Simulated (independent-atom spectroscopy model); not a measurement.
Calculated thin-foil intensities (RBEB ionisation, xraylib yields and rates) for an ideal detector. Only a fixed set of main lines is modelled (Kα, Kβ; from Sc Lℓ, Lη, Lα, Lβ1-4,6,15, Lγ1-3; from Gd Mα and Mβ, which are rough), and Siegbahn partners within 80 eV are merged at their weighted mean. Lines under 0.5 % are left out. Conditions: 120 keV beam, spectrum up to 40 keV.

Question: Which composition gives this spectrum?

```
energy (keV)  relative intensity
       0.884                 3.0
       0.907                 1.0
       1.012                52.4
       1.035                20.4
       1.107                 2.7
       1.348                58.0
       1.388                20.5
       3.045                 3.7
       3.272                 1.2
       3.443               100.0
       3.663                42.2
       3.734                17.6
       3.792                0.76
       3.905                11.8
       4.132                 5.1
       4.376                 3.5
       5.943                 2.0
       6.716                46.9
       6.790                0.54
       7.471                 3.9
       7.526                20.6
       7.653                 5.4
       7.910                 8.0
       8.631                44.3
       8.757                 3.6
       9.072                 2.3
       9.572                 6.1
      25.044                 8.0
      25.271                15.0
      28.471                 4.2
      29.111                0.79
```

In this model the signal per atom, relative to the largest, is 0.904 for the peak at 1.012, 1.00 for the peak at 1.348, 0.862 for the peak at 3.443.

A. HoZnSn
B. Ho₂Zn₃Sn₄
C. HoZnSn₂
D. Ho₂ZnSn₂

Answer: C. Assignments: 0.884 Zn Lℓ, 0.907 Zn Lη, 1.012 Zn Lα1,2, 1.035 Zn Lβ1, 1.107 Zn Lβ3,4, 1.348 Ho Mα1,2, 1.388 Ho Mβ, 3.045 Sn Lℓ, 3.272 Sn Lη, 3.443 Sn Lα1,2, 3.663 Sn Lβ1, 3.734 Sn Lβ3,4, 3.792 Sn Lβ6, 3.905 Sn Lβ2,15, 4.132 Sn Lγ1, 4.376 Sn Lγ2,3, 5.943 Ho Lℓ, 6.716 Ho Lα1,2, 6.790 Ho Lη, 7.471 Ho Lβ4, 7.526 Ho Lβ1, 7.653 Ho Lβ3, 7.910 Ho Lβ2,15, 8.631 Zn Kα1,2, 8.757 Ho Lγ1, 9.072 Ho Lγ2,3, 9.572 Zn Kβ1,3, 25.044 Sn Kα2, 25.271 Sn Kα1, 28.471 Sn Kβ1,3, 29.111 Sn Kβ2. Intensity over signal per atom gives Zn 52.4/0.904 ≈ 58, Ho 58.0/1.00 ≈ 58, Sn 100.0/0.862 ≈ 120, in the ratio 1 : 1 : 2.
